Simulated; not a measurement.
W2N:
```yaml
crystal:
  lattice:
    - [2.95760, 0.00000, 0.00000]
    - [0.00000, 2.95760, 0.00000]
    - [0.00000, 0.00000, 4.15058]
  atoms:
    - { symbol: W, position: [0.00000, 0.00000, 0.00000] }
    - { symbol: W, position: [0.50000, 0.50000, 0.50000] }
    - { symbol: N, position: [0.50000, 0.50000, 0.00000] }
```

This is the PBEsol-relaxed structure.

**Question.** All from PBEsol (plane waves, PAW), unless another level is named. Estimate the electronic character.

**Answer.** metallic (no gap).

**Question.** What about the formation energy from the elements (no fitted shifts)?

**Answer.** -0.14 eV/atom.

**Question.** What about the density of states at the Fermi level?

**Answer.** 0.52 states/eV per atom (mean over ±0.08 eV).

**Question.** And the gap with spin–orbit coupling?

**Answer.** none (metallic).

Space group P4/mmm. A made-up cell: these elements were put on the sites of a structure type; neither database checked (COD, Materials Project) lists it. Its standing as an ambient phase is unchecked. The cell was relaxed with PBEsol under the symmetry of its start; of distortions, only those at the zone centre were tested. The run is not spin-polarised. With an odd number of electrons in the cell and no spin polarisation, the count alone makes it a metal. The references are the lowest solids computed at this level, not always the standard phases (solids in place of the gases). Spin–orbit coupling is left out wherever it is not named.

Potentials: the earlier of the program's two PAW sets. The files were generated under PBE; for other functionals the program regenerates the frozen cores, and for LDA and PBEsol the local potential too.
